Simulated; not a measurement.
TiPbO₃ (cubic perovskite), relaxed with LDA (plane waves, PAW): a = b = c = 3.8839 Å, α = β = γ = 90.00°.

```
Quantity                              Result
------------------------------------  ------
gap (eV)                                1.51
ΔH_f (eV/atom)                         -2.43
B₀ by P(V) fit (GPa)                     206
K_Hill (GPa)                             206
G_Hill (GPa)                             105
ε∞                                      8.58
highest Γ mode, no LO–TO term (cm⁻¹)     505
Θ_D (K)                                  512
```

Q: The same phase is relaxed and computed with r²SCAN in the same code. What are the cell and these values now?

A: a = b = c = 3.9351 Å, α = β = γ = 90.00°.

- gap (eV): 1.92
- ΔH_f (eV/atom): -2.49
- B₀ by P(V) fit (GPa): 193
- K_Hill (GPa): 193
- G_Hill (GPa): 103
- ε∞: 7.59
- highest Γ mode, no LO–TO term (cm⁻¹): 485
- Θ_D (K): 509

Not the usual ambient phase: TiPbO3, cubic perovskite. Unstable at this level: TiPbO3, cubic perovskite with LDA; TiPbO3, cubic perovskite with r²SCAN. All cells were relaxed under the symmetry of their starts (and spin orders); stability against distortions was not tested throughout. Rows with no word on spin ran without spin polarisation. Spin–orbit coupling is left out wherever it is not named.

Potentials: the later of the program's two PAW sets.

The program is a plane-wave DFT code.

Formation energies count from the lowest solids of the elements computed at the same level, not from gases.
